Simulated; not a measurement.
MnSb, one structure, two calculations

Cell: an entry of the Crystallography Open Database (COD), whose atoms a relaxation with PBE at fixed cell left in place.

```xyz
4
Lattice="4.1300 0.0000 0.0000 -2.0650 3.5767 0.0000 0.0000 0.0000 5.8000" Properties=species:S:1:pos:R:3 pbc="T T T"
Mn    0.0000    0.0000    0.0000
Mn    0.0000    0.0000    2.9000
Sb    0.0000    2.3845    1.4500
Sb    2.0650    1.1922    4.3500
```

Sites (sets of like atoms) are named by element and the number of their first atom in this list.

First run. Computed with an electronic-structure code: DFT, PBE, plane waves and PAW, scalar-relativistic, collinear spin, 420 eV cutoff, Γ-centred 9×9×6 k-points, Fermi–Dirac smearing 0.05 eV. Start moments as typed (μB): 4 on each Mn, none on the rest.

```
site  atom  V_zz (10²¹ V/m²)     η  m (μB)
  Mn     1             -4.50  0.00    3.40
  Sb     3              4.29  0.00   -0.13
```

Second run. The same atoms and settings, except that the functional is r2SCAN and the cutoff is 500 eV.

Problem. What does the second run give?

Solution. 

| site | atom | V_zz | η | change of V_zz | m (μB) |
| --- | --- | --- | --- | --- | --- |
| Mn | 1 | -2.81 | 0.00 | +1.69 | 3.87 |
| Sb | 3 | 4.01 | 0.00 | -0.28 | -0.17 |

The largest change of V_zz is on Mn, from -4.50 to -2.81. In per cent, |V_zz| changes by -38 on Mn, -6 on Sb (all sites that start above 2). The absolute magnetisation of the cell goes from 7.5 to 8.6 μB.

With no gap above 0.1 eV, as in a metal, the gradients can converge slowly in k. Without spin–orbit coupling (the program notes it for Sb) the gradients can shift by some per cent, and by up to a factor of two, as the program warns. With these PAW files V_zz is typically within 2 to 3 % of all-electron values, but misses above 10 % occur on Sb. The magnetic order is the one that the run reached from its start moments, not necessarily the measured one.
For the second run: The program didn't check the stability of this electronic state in full, so a lower one may lie near.

Cost: of two timed runs behind this (inputs of 4 atoms), the shorter took 34 s of wall time and the longer 91 s, on one thread of Arm Neoverse V2. Launch command: `dft run input.yaml --threads 1 --pin off --max-ram 3072MiB --backend cpu --events-out ev --progress --plain --runs-dir out`. The hosts were shared, so the times are rough. The program was a development build.
